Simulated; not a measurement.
# YbY₂H₂C: settings compared

The command:

```bash
dft run input.yaml --threads 1 --pin off --max-ram 2560MiB --backend cpu --events-out ev --progress --plain --runs-dir out
```

input.yaml:

```yaml
crystal:
  lattice:
    - [1.905765, 3.354494, -0.149931]
    - [-2.001495, 3.409764, -0.173768]
    - [0.039107, -0.306605, 6.528737]
  atoms:
    - { symbol: H, position: [0.326573, 0.341827, 0.600416] }
    - { symbol: H, position: [0.622256, 0.66316, 0.380221] }
    - { symbol: "Y", position: [0.367582, 0.283133, 0.216974] }
    - { symbol: "Y", position: [0.707024, 0.64245, 0.765679] }
    - { symbol: C, position: [0.985078, 0.005406, 0.011013] }
    - { symbol: Yb, position: [0.969915, 0.000304, 0.457719] }
kpoints:
  mp_grid: { grid: [5, 5, 3], shift: [0.5, 0.5, 0.0] }
magnetization:
  spin_polarized: true
scf:
  occupations: { method: fermi_dirac }
hamiltonian:
  pseudopotentials: { kind: paw }
  xc: r2scan
total_charge: -2
basis:
  ecutwfc: 500
output:
  forces: true
  stress: true
  eigenvalues: true
```

Origin of the cell: a cell with a point defect, so it need not be a known compound.

The smearing width isn't typed, so it takes its default of 0.1 eV.

Output of this run (shortened):

```
band count auto-derived: 35 (N_el = 54.0; filled up to band 27; 33 by the electrons, moments and atoms)
Pseudopotentials: kind: paw
Pseudopotential: H, paw, valence charge 1, recommended cutoff 500 eV (meta_gga), H.paw
Pseudopotential: Y, paw, valence charge 11, recommended cutoff 500 eV (meta_gga), Y.paw
Pseudopotential: C, paw, valence charge 4, recommended cutoff 500 eV (meta_gga), C.paw
Pseudopotential: Yb, paw, valence charge 24, recommended cutoff 500 eV (meta_gga), Yb.paw
Functional definition: r2SCAN
  exchange = r2scan_x(k0 = k0, k1 = k1, a1 = a1)
  correlation = r2scan_c
Crystal: 6 atoms, lattice volume = 86.063 Å³
Basis set: ecut = 500 eV, 2177 PW (Γ), exchange–correlation on 120×120×192 points (64 copies of the dense FFT grid, shifted against one another)
[… 15 lines left out …]
Initial density: superposition of atomic densities (chi_scale 0.1, normalization cell, long waves kept (reshape's long-wave potential 0.05 eV rms))
Functional: x = r2scan, c = r2scan; τ floored in thin density (d = 2e-4 eV/Å³)
SCF iter   1: F=—  HF=-21969.598065 eV  Δρ=7.89e-1  dr2=2.53e3  dr2_τ=1.69e0  dr2_m=0.00e0  M=0.000 μB ∫|m|=0.000 μB  defer=1
SCF iter   2: F=—  HF=-22018.989768 eV  Δρ=2.68e-1  dr2=3.02e2  dr2_τ=3.63e0  dr2_m=0.00e0  M=0.000 μB ∫|m|=0.000 μB  defer=52
SCF iter   3: F=—  HF=-21854.562838 eV  Δρ=1.66e-1  dr2=6.54e1  dr2_τ=6.85e-1  dr2_m=0.00e0  M=0.000 μB ∫|m|=0.000 μB  defer=64
SCF iter   4: F=—  HF=-21799.618737 eV  Δρ=5.26e-1  dr2=8.80e2  dr2_τ=1.88e0  dr2_m=0.00e0  M=0.000 μB ∫|m|=0.000 μB  defer=126  recentre
SCF iter   5: F=—  HF=-21791.484116 eV  Δρ=1.29e-1  dr2=7.21e1  dr2_τ=2.18e-1  dr2_m=0.00e0  M=0.000 μB ∫|m|=0.000 μB  defer=54
[… 26 lines left out …]
SCF iter  32: F=-21780.419311 eV  HF=-21780.419311 eV  Δρ=5.58e-6  dr2=1.41e-8  dr2_τ=3.47e-10  dr2_m=1.47e-8  M=0.789 μB ∫|m|=0.842 μB
SCF iter  33: F=-21780.419311 eV  HF=-21780.419311 eV  Δρ=3.25e-6  dr2=9.76e-9  dr2_τ=1.46e-10  dr2_m=4.09e-9  M=0.789 μB ∫|m|=0.842 μB
SCF iter  34: F=-21780.419311 eV  HF=-21780.419311 eV  Δρ=2.20e-6  dr2=1.09e-8  dr2_τ=3.44e-11  dr2_m=4.44e-10  M=0.789 μB ∫|m|=0.842 μB
SCF iter  35: F=-21780.419311 eV  HF=-21780.419311 eV  Δρ=2.07e-6  dr2=1.22e-8  dr2_τ=2.97e-11  dr2_m=1.47e-10  M=0.789 μB ∫|m|=0.842 μB
SCF iter  36: F=-21780.419311 eV  HF=-21780.419311 eV  Δρ=9.79e-7  dr2=2.68e-9  dr2_τ=7.82e-12  dr2_m=6.93e-11  M=0.789 μB ∫|m|=0.842 μB
SCF 1 converged in 36 iterations: F = -21780.419311 eV  dr2 = 2.68e-9
SCF converged after 36 iterations
Magnetization: 0.7888 μB (27.3944 up, 26.6056 down)
Absolute magnetization: 0.8599 μB (∫|ρ↑−ρ↓|, with the PAW one-centre terms)
Spin contamination: 0.0309 ħ² per cell (⟨S²⟩ above its minimum at these occupations)
Per-site moments (μB) at R_I (Å): [(0.021414, 0.978424), (0.018364, 0.930930), (0.054367, 0.959198), (0.086342, 0.978424), (0.011406, 1.032381), (0.089769, 0.930930)]
Free energy (F): -21780.419311 eV
Harris-Foulkes:  -21780.419311 eV  (|F-HF|=3.65e-9)
Internal energy: -21780.306705 eV  (E = F + TS)
E sigma→0 (E₀):  -21780.363008 eV
Entropy (-TS):   -0.112606 eV (-18.768 meV/atom)
Fermi energy:    13.819436 eV
--- Per-component energies (eV) ---
  E_band       = -76.170357
  E_kinetic    = 1137.480382
  E_local      = -8108.701359  (includes V_loc(G=0)·N_el)
  E_nonlocal   = 670.002208
  E_hartree    = 3486.465334
  E_xc         = -590.571644
  E_vxc        = -805.532322  (∫ρ·V_xc dr)
  E_paw        = -13148.421735  (= ΣΔE_a)
  E_vpaw       = 12.056119  (= ΣTr[D̂ρ^β])
  E_aug_tail   = -0.000808  (compensation charges beyond the density's cutoff)
  E_vtau       = 45.589211  (kinetic-family band-sum trace: ∫τ·v_τ [+ j·A + Jᵃ·Aᵃ] dr)
  E_ewald      = -5227.075608
  E_core_change = 0.516526  (= ΣΔE_core)
  E_smearing   = -0.112606  (= −TS)
[… 5 lines left out …]
  atom   2  H      0.127067     0.337202     0.265682
  atom   3  Y     -1.018922    -0.441978    -4.253616
  atom   4  Y     -0.346384    -0.133521     3.001977
  atom   5  C      0.542161     0.111494     0.178806
  atom   6  Yb     0.621723     0.145255     0.942388
  max |Σ_I F_I| component: 6.26e-6 eV/Å
--- Stress (GPa, compression-positive) ---
      -18.272744       0.982151       1.372861
        0.982151     -23.817967       3.339266
        1.372861       3.339266     -17.612685
  P = ⅓ Tr σ = -19.9011 GPa (-199.011 kbar)
```

The same input was run again with these changes:

1. `basis.ecutwfc` 500 → "450 eV"
2. `scf.occupations.width` default → 0.005; `hamiltonian.pseudopotentials` { kind: paw } → { kind: paw, source: jth }
3. `scf.occupations.method` fermi_dirac → gaussian; `scf.occupations.width` default → 0.15; `basis.xc_grid` default → 2
4. `magnetization` { spin_polarized: true } → default; `crystal.atoms[0].spin` default → 2.0; `scf.max_iter` default → 60; typed moments: H1 2

```tsv
run	end	SCF iterations	P (GPa)	max force component (eV/Å)	moment (μB)	ΔE(σ→0) (meV/atom)
base	converged	36	–	4.254	0.79	0
1	converged	37	–	4.254	0.79	0.89
2	converged	29	–	4.574	1.06	–
3	converged	33	–	4.276	0.97	-1.22
4	input refused	0	–	–	–	–
```

Energies are compared only where functional, datasets, charge and starting cell are the same.

Caveats of the base run: charged cell with a uniform background, whose pressure depends on convention; f shells without a U or exact exchange are poorly placed; no spin-orbit coupling, though heavy elements are present; one start, so the magnetic state may not be the lowest; spin is on but no moment was typed; the k mesh is coarse if the cell is a metal.

Run 1: the cutoff lies below the datasets' advice.
Run 2: the cutoff lies below the datasets' advice.

Time of the base run: 100 s of wall time on 1 CPU thread(s) of a shared host, from the program's own first density.
